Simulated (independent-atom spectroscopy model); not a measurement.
# Ho₂O₃: X-ray fluorescence

Material: Ho₂O₃, density 9.347 g/cm³ (from a DFT-relaxed cell). Simulated primary fluorescence of a thick homogeneous sample (Sherman equation, xraylib cascade cross sections); no secondary enhancement or detector response. Only a fixed set of main lines is modelled (Kα, Kβ; from Sc Lℓ, Lη, Lα, Lβ1-4,6,15, Lγ1-3; from Gd Mα and Mβ, which are rough), and Siegbahn partners within 80 eV are merged at their weighted mean. Lines under 1 keV or 0.3 % are left out.

Conditions: 30 keV photons, incidence 60°, take-off 40° from the surface.

| energy (keV) | assignment | relative intensity | depth (μm) |
| --- | --- | --- | --- |
| 1.348 | Ho Mα1,2 | 1.5 | 0.44 |
| 5.943 | Ho Lℓ | 3.2 | 2.7 |
| 6.716 | Ho Lα1,2 | 100.0 | 3.7 |
| 6.790 | Ho Lη | 1.8 | 3.8 |
| 7.471 | Ho Lβ4 | 24.2 | 4.8 |
| 7.526 | Ho Lβ1 | 85.9 | 4.8 |
| 7.635 | Ho Lβ6 | 1.4 | 5.0 |
| 7.653 | Ho Lβ3 | 35.3 | 5.0 |
| 7.910 | Ho Lβ2,15 | 24.9 | 5.4 |
| 8.757 | Ho Lγ1 | 8.8 | 2.8 |
| 9.072 | Ho Lγ2,3 | 6.7 | 2.3 |

The depth is the 1/e sampling depth of each line in this geometry.

No peak is listed for O: its lines are not excited, lie outside the range or fall under the cut.
